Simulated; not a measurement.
LuIn3:
```
LuIn3
1.0
    4.61081     0.00000     0.00000
    0.00000     4.61081     0.00000
    0.00000     0.00000     4.61081
Lu In
1 3
Direct
  0.00000   0.00000   0.00000
  0.00000   0.50000   0.50000
  0.50000   0.00000   0.50000
  0.50000   0.50000   0.00000
```

This is the PBE-relaxed structure.

Task: All from PBE in a plane-wave PAW code, unless another level is named. Predict the formation energy from the elements (no fitted shifts).

Result: -322 meV/atom.

Task: Give the density of states at the Fermi level.

Result: 0.54 states/eV per atom (mean over ±0.08 eV).

Space group Pm-3m (Cu3Au type). The workflow started from an entry of the Crystallography Open Database (COD). Whether it is the stable phase at ambient conditions was not checked. The PBE relaxation kept the symmetry of its start; whether a distortion lowers the energy is not shown. The references are the lowest solids computed at this level, not always the standard phases. Spin–orbit coupling is left out wherever it is not named.

Potentials: the later of the program's two PAW sets.
